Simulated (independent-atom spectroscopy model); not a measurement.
# Angle-resolved photoemission from 3 nm Ga₂O₃ on Si

Simulated: angle-resolved photoelectron peak ratio of a uniform film on a substrate, with effective attenuation lengths from TPP-2M inelastic mean free paths (nominal band gaps) corrected for elastic scattering by the single-scattering albedo, Dirac-Hartree-Slater cross sections, magic-angle geometry in the dipole approximation. Angles are from the surface normal. Film Ga₂O₃ (5.53 g/cm³) on Si (2.33 g/cm³), photon energy 1486.7 eV, peaks Ga 2p3/2 (film) and Si 2s (substrate).

Attenuation lengths: 0.733 nm for the film peak in the film, 2.08 nm for the substrate peak in the film and 2.75 nm in the substrate.

The ratio is R = R∞·[1 − exp(−d/(L_f cos θ))]/exp(−d/(L_s cos θ)), with L_f and L_s the first two lengths and R∞ = 4.226 the ratio of the bulk signals, which holds the third.

```csv
emission angle (°),film/substrate ratio
0,17.6
10,18.0
20,19.4
30,22.2
40,27.7
45,32.5
50,39.9
55,52.4
```
